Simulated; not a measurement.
Input file for the unnamed code:

Unnamed-code input:
```yaml
crystal:
  lattice:
    - [0.0, 2.6532693506, 2.6532693506]
    - [2.6532693506, 0.0, 2.6532693506]
    - [2.6532693506, 2.6532693506, 0.0]
  atoms:
    - { symbol: K, position: [0.0, 0.0, 0.0] }
    - { symbol: F, position: [0.5, 0.5, 0.5] }
kpoints:
  mp_grid: { grid: [9, 9, 9] }
  band_path:
    path:
      - [[0.0, 0.0, 0.0], [0.5, 0.0, 0.5], [0.625, 0.25, 0.625]]  # Γ-X-U
      - [[0.375, 0.375, 0.75], [0.0, 0.0, 0.0], [0.5, 0.5, 0.5], [0.5, 0.25, 0.75], [0.5, 0.0, 0.5]]  # K-Γ-L-W-X
      - [VBM, CBM]
    npoints: 18
basis: { xc_grid: 2 }
hamiltonian:
  xc: pbesol
  pseudopotentials: { kind: paw }
scf:
  n_extra_bands: 8
  convergence: { dr2_threshold: 0.0000000001 }
  occupations: { method: fixed }
checkpoint: { write: static.run }
output:
  forces: true
  stress: true
  eigenvalues: true
  cutoff_correction: 700 eV
  dos:
    e_range: [-15.0, 12.0]
    de: 0.05
    nscf_kmesh: { grid: [14, 14, 14] }
    projected: { site_lists: { cell: [F, K] } }
```

Output (shortened):

```
Pseudopotentials: kind: paw
Pseudopotential: K, paw, valence charge 9
Pseudopotential: F, paw, valence charge 7
Functional definition: PBEsol
Crystal: 2 atoms, lattice volume = 37.357 Å³
Basis set: ecut = 420 eV, 725 PW (Γ), exchange–correlation on 54×54×54 points (8 copies of the dense FFT grid, shifted against one another)
Bands: 16, of which v1, the nominal top of the filled ones, is band 8 counted from 1 (7 counted from 0)
Symmetry: 48 space group operations
Space group: Fm-3m (ITA 225), of the structure as read, at distance tolerance 3.3e-5 Å
k-points: 35 of 729
PAW frozen core: K, regenerated for the run's functional, and the local potential with it
PAW frozen core: F, regenerated for the run's functional, and the local potential with it
Initial wavefunctions: pseudopotential atomic-orbital guess
Eigensolver: davidson
Functional: x = pbesol(κ = 0.804, μ = 0.12345679012345678), c = pbesol(β = 0.046)
SCF iter   1: F=—  HF=-2319.113517 eV  |F-HF|=—  |Δ(HF+E_count)|=         —  Δρ=9.72e-3  dr2=2.30e-2  ethr=1.77e-3  ⟨swp⟩=4.6  Hψ=2718  notcnv=0  defer=192
all-band conjugate gradients solve this SCF's bands
preconditioner: auto → none
SCF iter   2: F=—  HF=-2319.107101 eV  |F-HF|=—  |Δ(HF+E_count)|=   6.42e-3  Δρ=4.87e-3  dr2=5.15e-3  ethr=1.44e-4  ⟨swp⟩=2.0  Hψ=1157  notcnv=0  defer=208
SCF iter   3: F=—  HF=-2319.105673 eV  |F-HF|=—  |Δ(HF+E_count)|=   1.43e-3  Δρ=8.18e-4  dr2=1.63e-4  ethr=3.22e-5  ⟨swp⟩=2.0  Hψ=821  notcnv=0  defer=207
SCF iter   4: F=—  HF=-2319.105677 eV  |F-HF|=—  |Δ(HF+E_count)|=   4.03e-6  Δρ=2.74e-4  dr2=8.96e-6  ethr=1.02e-6  ⟨swp⟩=3.0  Hψ=821  notcnv=0  defer=208
SCF iter   5: F=—  HF=-2319.105681 eV  |F-HF|=—  |Δ(HF+E_count)|=   3.93e-6  Δρ=5.07e-5  dr2=7.32e-7  ethr=5.60e-8  ⟨swp⟩=2.0  Hψ=805  notcnv=0  defer=61
SCF iter   6: F=—  HF=-2319.105681 eV  |F-HF|=—  |Δ(HF+E_count)|=   1.31e-7  Δρ=1.03e-5  dr2=3.36e-8  ethr=4.57e-9  ⟨swp⟩=2.0  Hψ=609  notcnv=0  defer=56
SCF iter   7: F=-2319.105681 eV  HF=-2319.105681 eV  |F-HF|=1.78e-10  |Δ(HF+E_count)|=   2.29e-8  Δρ=4.57e-7  dr2=7.26e-11  ethr=1.00e-12  ⟨swp⟩=9.0  Hψ=3883  notcnv=0
SCF 1 converged in 7 iterations: F = -2319.105681 eV  dr2 = 7.26e-11
NSCF: frozen V_eff on 16 k-points
NSCF: frozen V_eff on 16 k-points
NSCF: frozen V_eff on 16 k-points
NSCF: frozen V_eff on 6 k-points
NSCF: frozen V_eff on 2 k-points
NSCF: frozen V_eff on 2 k-points
NSCF: frozen V_eff on 2 k-points
NSCF: frozen V_eff on 2 k-points
NSCF: frozen V_eff on 2 k-points
NSCF: frozen V_eff on 129 k-points
NSCF: frozen V_eff on 104 k-points
SCF converged after 7 iterations
Free energy (F): -2319.105681 eV
Harris-Foulkes:  -2319.105681 eV  (|F-HF|=1.78e-10)
Internal energy: -2319.105681 eV  (E = F + TS)
E sigma→0 (E₀):  -2319.105681 eV
Estimated correction to a cutoff of 700 eV: -0.005679 eV
Fermi energy:    1.502101 eV
--- Per-component energies (eV) ---
  E_band       = -122.920453
  E_kinetic    = 461.300125
  E_local      = -1098.648616  (includes V_loc(G=0)·N_el)
  E_nonlocal   = 87.235641
  E_hartree    = 394.374604
  E_xc         = -213.274837
  E_vxc        = -266.600621  (∫ρ·V_xc dr)
  E_paw        = -955.263689  (= ΣΔE_a)
  E_vpaw       = -94.958426  (= ΣTr[D̂ρ^β])
  E_aug_tail   = 0.002027  (compensation charges beyond the density's cutoff)
  E_ewald      = -994.981264
  E_core_change = 0.150328  (= ΣΔE_core)
  E_smearing   =  0.000000  (= −TS)
  E_closure    = 0.000000  (closes the sum)
  Σ components = -2319.105681   (vs F -2319.105681, Δ=0.00e0)
  [band-id]    e_kinetic+e_local+e_nonlocal+2·e_hartree+e_vxc+e_vpaw+e_augmentation_tail = -122.920663   (vs E_band -122.920453, Δ=-2.10e-4)
--- Forces (eV/Å), atoms counted from 1 ---
  atom   1  K      0.00000000     0.00000000     0.00000000
  atom   2  F      0.00000000     0.00000000     0.00000000
  max |Σ_I F_I| component: 0.0 eV/Å
--- Stress (GPa, compression-positive) ---
       -0.003107       0.000000       0.000000
        0.000000      -0.003107       0.000000
        0.000000       0.000000      -0.003107
  P = ⅓ Tr σ = -0.0031 GPa (-0.031 kbar)
  The stress holds the Pulay correction. Without it, at fixed plane waves, as pw.x and ABINIT print it: P = -0.3491 GPa
  The stress includes an estimate of the error left by incomplete SCF convergence (largest component 0.0002 GPa).
--- Band table (eV; the first three rows and the last of 35) ---
  k-point 0: bands = ["-24.3940", "-17.0361", "-7.6918", "-7.6918", "-7.6918", "1.5021", "1.5021", "1.5021", "7.6541", "12.1912", "12.1912", "12.1912", "13.8499", "13.8499", "18.2865", "25.9737"]
  k-point 1: bands = ["-24.3815", "-17.0479", "-7.7267", "-7.6964", "-7.6964", "1.3827", "1.4566", "1.4566", "8.0084", "11.9760", "12.3611", "12.3611", "13.9667", "13.9667", "18.8903", "24.5299"]
  k-point 2: bands = ["-24.3496", "-17.0782", "-7.8144", "-7.7078", "-7.7078", "1.1129", "1.3437", "1.3437", "8.9221", "11.6312", "12.8030", "12.8030", "14.3217", "14.3217", "19.9341", "22.7073"]
  k-point 34: bands = ["-24.2610", "-17.0903", "-8.1268", "-8.0759", "-7.7857", "1.0688", "1.3028", "1.3587", "10.9487", "11.4471", "12.7921", "14.9914", "15.5298", "16.4491", "17.4024", "18.0907"]
  band table: 16 of 16 bands, residual norms ≤ 1.0e-3 eV
```

Cost: around 9 core-seconds (rough) on shared cores.

The cell was relaxed with PBEsol under the symmetry of its start.

Potentials: the later of the program's two PAW sets.

The unnamed code is a plane-wave DFT program.
